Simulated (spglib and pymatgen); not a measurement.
```
CELL_PARAMETERS angstrom
      3.53654     0.00000     0.00000
      0.00000     3.53654     0.00000
      0.00000     0.00000     3.53654
ATOMIC_POSITIONS crystal
  Ga 0.00000 0.00000 0.00000
  Ni 0.50000 0.00000 0.50000
  Ni 0.00000 0.50000 0.50000
  Ni 0.50000 0.50000 0.00000
```

Problem. Give the reciprocal lattice vectors (with 2π) and the volume of the Brillouin zone.

Solution. rows in 1/Å:
```
1.7766  0.0000  0.0000
0.0000  1.7766  0.0000
0.0000  0.0000  1.7766
```

Zone volume 5.608 Å⁻³.

Problem. Reduce the Γ-centred 6×6×6 Monkhorst–Pack mesh by symmetry and time reversal: how many points are left?

Solution. 20 of 216.

Structure: Materials Project mp-815, relaxed with DFT. (spglib and pymatgen; tolerance 0.01 Å.)
